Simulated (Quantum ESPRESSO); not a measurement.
# Quadrupole interaction in Ca(BH4)2 (changed cell)

```xyz
22
Lattice="6.9789 0.0000 0.0000 0.0000 6.9789 0.0000 0.0000 0.0000 4.3620" Properties=species:S:1:pos:R:3 pbc="T T T"
Ca     0.0000     3.4894     2.1810
Ca     3.4894     0.0000     0.0000
B      5.5718     4.7710     0.0000
B      1.4071     2.2079     0.0000
B      2.2079     5.5718     2.1810
B      4.7710     1.4071     2.1810
H      4.3491     4.8511     0.0000
H      2.6298     2.1278     0.0000
H      2.1278     4.3491     2.1810
H      4.8511     2.6298     2.1810
H      6.0461     5.3117     3.3723
H      0.9327     1.6672     0.9897
H      1.6672     6.0461     1.1913
H      5.3117     0.9327     3.1707
H      0.9327     1.6672     3.3723
H      6.0461     5.3117     0.9897
H      5.3117     0.9327     1.1913
H      1.6672     6.0461     3.1707
H      5.7488     3.5375     0.0000
H      1.2300     3.4414     0.0000
H      3.4414     5.7488     2.1810
H      3.5375     1.2300     2.1810
```
The cell was made here from a computed Materials Project entry: H19 and its equivalents moved by 0.04 Å along (-0.85, -0.53, 0.00), space group kept. The parent is Ca(BH4)2 in P4₂/m; whether this form has been observed was not checked. Stability against distortions was not tested.

Principal values are ordered |Vxx| ≤ |Vyy| ≤ |Vzz|, η = (Vxx − Vyy)/Vzz, and C_Q = eQVzz/h is given by its size. Cores are frozen. Against all-electron runs on small test molecules, this scheme's |Vzz| missed by +19 % on B, −3 to +1 % on H. Ca had no test against all-electron runs. The structure is static (0 K, no zero-point motion).

Quadrupole moments taken as inputs (sizes, barn, from the tables of PySCF and pymatgen): ⁴³Ca 0.0408, ¹¹B 0.0406, ²H 0.00286.

Task: What do the calculations give at each independent site (field gradients by the PAW reconstruction of the field gradient on a scalar-relativistic PBE ground state (a modified build of Quantum ESPRESSO, JTH datasets), 30 Ha, k-mesh 4×4×5 through Γ)?

Result: 
```json
[
 {"site": "Ca (atoms 1, 2)", "site symmetry": "2/m", "Vzz (a.u.)": "0.140", "η_Q": "0.11", "∣C_Q∣ (MHz)": "1.34 (⁴³Ca)"},
 {"site": "B (atoms 3, 4, 5, 6)", "site symmetry": "m", "Vzz (a.u.)": "0.028", "η_Q": "0.29", "∣C_Q∣ (MHz)": "0.26 (¹¹B)"},
 {"site": "H1 (atoms 7, 8, 9, 10)", "site symmetry": "m", "Vzz (a.u.)": "0.186", "η_Q": "0.11", "∣C_Q∣ (MHz)": "0.13 (²H)"},
 {"site": "H2 (atoms 11, 12, 13, 14, 15, 16, …)", "site symmetry": "1", "Vzz (a.u.)": "0.179", "η_Q": "0.14", "∣C_Q∣ (MHz)": "0.12 (²H)"},
 {"site": "H3 (atoms 19, 20, 21, 22)", "site symmetry": "m", "Vzz (a.u.)": "0.157", "η_Q": "0.15", "∣C_Q∣ (MHz)": "0.11 (²H)"}
]
```
